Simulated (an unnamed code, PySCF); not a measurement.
Problem. A design asks for mean static polarisability 45 to 57 bohr³ (PBE0/def2-TZVPD, PySCF); atomisation energy De 89 to 130 kcal/mol (CCSD(T)/CBS(def2-TZVPPD,def2-QZVPPD), the unnamed code). Which of the computed substances qualify?

Solution. One answer among several that fit: 

```
substance                             mean static polarisability  atomisation energy De                                                                                                                 conditions
------------------------------------  --------------------------  ---------------------  -------------------------------------------------------------------------------------------------------------------------
FMg (SMILES [F][Mg], multiplicity 2)                  51.9 bohr³         107.3 kcal/mol  gas phase, geometry PBE0-D3(BJ)/def2-TZVPD; geometry B3LYP-D3(BJ)/def2-TZVP (unnamed code). Frozen core, no spin-orbit coupling
```

Stability and synthesis are not judged here.
